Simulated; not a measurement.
MoP (WC type, space group P-6m2)

Space group P-6m2 (No. 187); a = b = 3.235 Å, c = 3.182 Å, α = β = 90.00°, γ = 120.00°

```tsv
atom	site	symmetry	x	y	z
Mo	1a	-6m2	0.0000	0.0000	0.0000
P	1f	-6m2	0.6667	0.3333	0.5000
```

Equation-of-state scan: isotropic scaling of the cell above, V₀ being its volume. Symmetry pins the atoms to their sites.

Computed with r2SCAN (plane waves to 500 eV, PAW, scalar-relativistic). k mesh 17×17×15 (Γ-centred), Fermi-Dirac smearing 0.05 eV. E stands for the smeared free energy. Compression counts positive. MoP is run without spin polarisation. MoP was relaxed with its symmetry unable to fall. ΔE is measured from the relaxed starting cell.

### Question
Estimate the ΔE (eV/atom) and P (GPa) for V/V₀ = 0.976, 0.988, 1.012, 1.024, 1.060.

### Answer
```tsv
V/V₀	ΔE (eV/atom)	P (GPa)
0.976	0.006	6.0
0.988	0.002	2.9
1.012	0.001	-2.7
1.024	0.006	-5.2
1.060	0.034	-11.9
```

(A scan under strain: stresses follow from slopes of the energy per volume, elastic moduli from its curvatures.)
